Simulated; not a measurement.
A distorted cell of GaAs (wurtzite):

```
GaAs
1.0
    3.96245     0.00000     0.00000
   -1.98122     3.43158     0.00000
    0.00000     0.00000     6.92644
Ga As
2 2
Direct
  0.33333   0.66667   0.00007
  0.66667   0.33333   0.50007
  0.33333   0.66667   0.37393
  0.66667   0.33333   0.87393
```

Computed with PBEsol (plane waves to 420 eV, PAW, scalar-relativistic). k mesh 10×10×5 (Γ-centred), Fermi-Dirac smearing 0.05 eV. The energy includes the smearing's −TS. Stress and pressure are positive under compression. As the atoms are clamped, bonds stretch with the cell, which overstates energies and stresses. GaAs was relaxed with its symmetry unable to fall. This structure of GaAs comes from the Materials Project and wasn't matched to a measured cell, so whether it has been observed is unchecked; the measured ambient cells at hand have space group No. 216.

### Question
Give the stress tensor in GPa and the pressure.

### Answer
```
    0.4      0.0      0.0
    0.0      0.4      0.0
    0.0      0.0     -7.1
```
The pressure, a third of the trace, is -2.1 GPa.

### Question
It is the relaxed cell deformed to V/V₀ = 1.040, (c/a)/(c/a)₀ = 1.060, c along z, fractional positions held. What is its energy relative to the relaxed cell?

### Answer
29.3 meV/atom.

(Under strain, the slope of the energy per volume gives the stress and its curvature an elastic modulus.)
